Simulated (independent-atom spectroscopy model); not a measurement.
## Simulated characterisation of Mo

Density 10.22 g/cm³ (nominal value); formula mass 96.0 g/mol; mass fractions Mo 100.0 %.

**Neutron scattering length density.** Computed from tabulated neutron scattering lengths and cross sections; absorption goes as the wavelength, and magnetic scattering is left out.

Wavelength 2.5 Å.

| Property | Result |
| --- | --- |
| Scattering length density | 4.31 × 10⁻⁶ Å⁻² |
| Critical q | 0.0147 Å⁻¹ |
| Absorption coefficient | 0.221 cm⁻¹ |
| Incoherent coefficient | 0.00257 cm⁻¹ |
| N × coherent cross section (no crystal structure) | 0.364 cm⁻¹ |
| 1/e length, absorption and incoherent | 44.7 mm |
| X-ray scattering length density at Cu Kα (rₑNΣf₁, Henke) | 75.9 × 10⁻⁶ Å⁻² |

**Neutron scattering length density.** Calculated from tabulated bound coherent scattering lengths (real part) and cross sections, with absorption scaled as 1/v; nuclear scattering only.

Wavelength 1 Å.

* Scattering length density: 4.31 × 10⁻⁶ Å⁻²
* Critical q: 0.0147 Å⁻¹
* Absorption coefficient: 0.0885 cm⁻¹
* Incoherent coefficient: 0.00257 cm⁻¹
* N × coherent cross section (no crystal structure): 0.364 cm⁻¹
* 1/e length, absorption and incoherent: 110 mm
* X-ray scattering length density at Cu Kα (rₑNΣf₁, Henke): 75.9 × 10⁻⁶ Å⁻²

**Neutron scattering length density.** Computed from tabulated neutron scattering lengths and cross sections; absorption goes as the wavelength, and magnetic scattering is left out.

Wavelength 4 Å.

| Property | Result |
| --- | --- |
| Scattering length density | 4.31 × 10⁻⁶ Å⁻² |
| Critical q | 0.0147 Å⁻¹ |
| Absorption coefficient | 0.354 cm⁻¹ |
| Incoherent coefficient | 0.00257 cm⁻¹ |
| N × coherent cross section (no crystal structure) | 0.364 cm⁻¹ |
| 1/e length, absorption and incoherent | 28.1 mm |
| X-ray scattering length density at Cu Kα (rₑNΣf₁, Henke) | 75.9 × 10⁻⁶ Å⁻² |
